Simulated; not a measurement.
# Sr2InN2: do the settings matter for the field gradients?

This input was run with an electronic-structure code:

```yaml
crystal:
  lattice:
    - [2.6967158621, -6.0120411631, 0.0]
    - [2.6967158621, 6.0120411631, 0.0]
    - [0.0, 0.0, 12.910748]
  atoms:
    - { symbol: Sr, position: [0.537191, 0.462809, 0.358092] }
    - { symbol: Sr, position: [0.462809, 0.537191, 0.641908] }
    - { symbol: Sr, position: [0.962809, 0.037191, 0.858092] }
    - { symbol: Sr, position: [0.037191, 0.962809, 0.141908] }
    - { symbol: Sr, position: [0.858954, 0.141046, 0.450564] }
    - { symbol: Sr, position: [0.141046, 0.858954, 0.549436] }
    - { symbol: Sr, position: [0.641046, 0.358954, 0.950564] }
    - { symbol: Sr, position: [0.358954, 0.641046, 0.049436] }
    - { symbol: In, position: [0.736764, 0.263236, 0.178975] }
    - { symbol: In, position: [0.263236, 0.736764, 0.821025] }
    - { symbol: In, position: [0.763236, 0.236764, 0.678975] }
    - { symbol: In, position: [0.236764, 0.763236, 0.321025] }
    - { symbol: "N", position: [0.562438, 0.437562, 0.13911] }
    - { symbol: "N", position: [0.437562, 0.562438, 0.86089] }
    - { symbol: "N", position: [0.937562, 0.062438, 0.63911] }
    - { symbol: "N", position: [0.062438, 0.937562, 0.36089] }
    - { symbol: "N", position: [0.846168, 0.153832, 0.050632] }
    - { symbol: "N", position: [0.153832, 0.846168, 0.949368] }
    - { symbol: "N", position: [0.653832, 0.346168, 0.550632] }
    - { symbol: "N", position: [0.346168, 0.653832, 0.449368] }
kpoints:
  mp_grid: { grid: [2, 2, 1] }
scf:
  occupations: { method: fermi_dirac, width: 0.05 }
hamiltonian:
  xc: pbe
  pseudopotentials: { kind: paw }
output:
  forces: true
  stress: true
  populations: true
  efg:
    quadrupole_moments_barn: { Sr: 0.305, In: 0.772, "N": 0.02044 }
    contact_densities: true
```

```sh
dft run input.yaml --threads 2 --pin off --max-ram 5120MiB --backend cpu --events-out ev --progress --plain --runs-dir out
```

It converged. Of its output the block on the nuclei alone is shown, without the SCF iterations, energies, forces and stress (one atom of each set):

```
--- PAW observables at the nuclei: V_zz in 10²¹ V/m², potentials from the cell's mean, atoms counted from 1 ---
  atom   1  Sr V_zz =    +6.819008   η = 0.4662   by run symmetry: allowed   C_q = +50.2893 MHz
            electrostatic potential = -5510.404136 V   contact ρ = 401068.008303 e/Å³
  atom   5  Sr V_zz =    -6.539790   η = 0.9744   by run symmetry: allowed   C_q = -48.2301 MHz
            electrostatic potential = -5510.625881 V   contact ρ = 401068.740059 e/Å³
  atom   9  In V_zz =   +18.318545   η = 0.9528   by run symmetry: allowed   C_q = +341.9500 MHz
            electrostatic potential = -7937.739524 V   contact ρ = 1133014.815896 e/Å³
  atom  13  N  V_zz =    +4.349252   η = 0.2600   by run symmetry: allowed   C_q = +2.1496 MHz
            electrostatic potential = -516.794322 V   contact ρ = 1417.324267 e/Å³
  atom  17  N  V_zz =    +4.904885   η = 0.0490   by run symmetry: allowed   C_q = +2.4242 MHz
            electrostatic potential = -516.812300 V   contact ρ = 1417.226783 e/Å³
```

(1) Can these gradients be trusted, and how do they compare with a run on standard settings?

Results:

(1) Not as converged values. Against the standard input the change is `kpoints.mp_grid.grid`: [7, 7, 3] → [2, 2, 1]. A site carries the number of its first atom; V_zz in 10²¹ V/m².

```csv
site,atom,V_zz standard,η standard,V_zz here,η here
Sr1,1,6.82,0.51,6.82,0.47
Sr5,5,6.11,0.95,-6.54,0.97
In,9,19.04,0.93,18.32,0.95
N13,13,4.46,0.17,4.35,0.26
N17,17,4.89,0.16,4.90,0.05
```

The largest change of V_zz along a kept axis is on In, from 19.04 to 18.32. In per cent, |V_zz| changes by 0 on Sr, -4 on In, -2 to 0 on N (all sites that start above 2, bar those whose gradient vanishes or changes sign or whose main axis turns by over 40°). On Sr5 the largest principal value lies along another axis in the second run, so the two V_zz can't be compared directly. SCF iterations: 8 and 8. In the changed run the k-mesh is coarser than the standard one, so its values aren't converged ones.

On the reference run: With no gap above 0.1 eV, as in a metal, the gradients can converge slowly in k. Without spin–orbit coupling (the program notes it for In and Sr) the gradients can shift by some per cent, and by up to a factor of two, as the program warns.

Cost: of two timed runs behind this (inputs of 20 atoms), the shorter took 6.7 s of wall time and the longer 57 s, on 2 threads of Arm Neoverse V2. The hosts were shared, so the times are rough. The program was a development build.
